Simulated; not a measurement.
Mo:
```
CELL_PARAMETERS angstrom
     -1.56473     1.56473     1.56473
      1.56473    -1.56473     1.56473
      1.56473     1.56473    -1.56473
ATOMIC_POSITIONS crystal
  Mo 0.00000 0.00000 0.00000
```

Relaxed with PBEsol. Special points in fractions of this cell's reciprocal vectors: Γ (0.000, 0.000, 0.000); H (0.500, -0.500, 0.500); N (0.000, 0.000, 0.500); P (0.250, 0.250, 0.250).

Q: List the band energies nearest the Fermi level at these points for plane-wave PAW PBEsol.

A: In eV from the Fermi level; about four levels below and three above (degenerate sets whole), none deeper than 8.9 eV; … stands for higher levels left out; points with the same levels are listed once.

| k | below | above |
|---|---|---|
| Γ | -7.36 -1.43 -1.43 -1.43 | … |
| H | -5.64 -5.64 | … |
| N | -5.49 -3.53 | 1.66 1.71 … |
| P | -2.70 -2.70 -2.70 | … |

Space group Im-3m (bcc (W type)). Symmetry was held in the PBEsol relaxation. The run is not spin-polarised. Spin–orbit coupling is left out wherever it is not named.

Potentials: the earlier of the program's two PAW sets. The files were generated under PBE; for other functionals the program regenerates the frozen cores, and for LDA and PBEsol the local potential too.
